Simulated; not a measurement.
Infrared lines of transverse zone-centre modes from PBEsol (plane waves, PAW):

| ω (cm⁻¹) | relative intensity |
|---|---|
| 369 | 53 |
| 389 | 100 |

Q: Which of these materials gives this?
A) GeO2, rutile
B) MgAl2O4, spinel
C) BeO, wurtzite
D) ZnO, wurtzite

A: D, ZnO, wurtzite

Space group P6_3mc (wurtzite). Symmetry was held in the PBEsol relaxation; phonons on a q-mesh show no instability.

Potentials: the earlier of the program's two PAW sets. The files were generated under PBE; for other functionals the program regenerates the frozen cores, and for LDA and PBEsol the local potential too.
